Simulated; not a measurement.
LaTiO$_{2}$F:
```yaml
crystal:
  lattice:
    - [3.96819, 0.00000, 0.00000]
    - [0.00000, 3.96819, 0.00000]
    - [0.00000, 0.00000, 3.93849]
  atoms:
    - { symbol: La, position: [0.50000, 0.50000, 0.50000] }
    - { symbol: Ti, position: [0.00000, 0.00000, 0.00000] }
    - { symbol: O, position: [0.50000, 0.00000, 0.00000] }
    - { symbol: O, position: [0.00000, 0.50000, 0.00000] }
    - { symbol: F, position: [0.00000, 0.00000, 0.50000] }
```

Relaxed with PBEsol.

Question: Decompose the optical modes at the zone centre into irreducible representations, and say which are infrared and Raman allowed.

Answer: Point group 4/mmm: Γ_opt = 3A2u + B2u + 4Eu. Infrared: A2u, Eu. Raman: none.

Question: Assign frequencies (DFPT, DFT-PBEsol with PAW potentials).

Answer: A2u 57i, Eu 91, B2u 196, Eu 197, A2u 316, Eu 337, Eu 590, A2u 650 cm⁻¹.

Subscripts of B labels follow the axes of the standard setting.

Space group P4/mmm. The start of the workflow was typed in or built on a structure type; neither database checked (COD, Materials Project) lists it. Its standing as an ambient phase is unchecked. Symmetry was held in the PBEsol relaxation. At this level the phase is dynamically unstable (imaginary phonons). The workflow began spin-polarised and lost its moments. The cell computed holds one magnetic atom, so no antiferromagnetic order was within reach. The compound may be a true metal, but semilocal functionals without U, or a wrong spin order, can also close a gap. As this level gives no gap, phonon frequencies hold no LO–TO term and depend on the k-mesh and smearing (Fermi–Dirac, 0.1 eV here). Spin–orbit coupling is left out wherever it is not named.

Potentials: the earlier of the program's two PAW sets. The files were generated under PBE; for other functionals the program regenerates the frozen cores, and for LDA and PBEsol the local potential too.
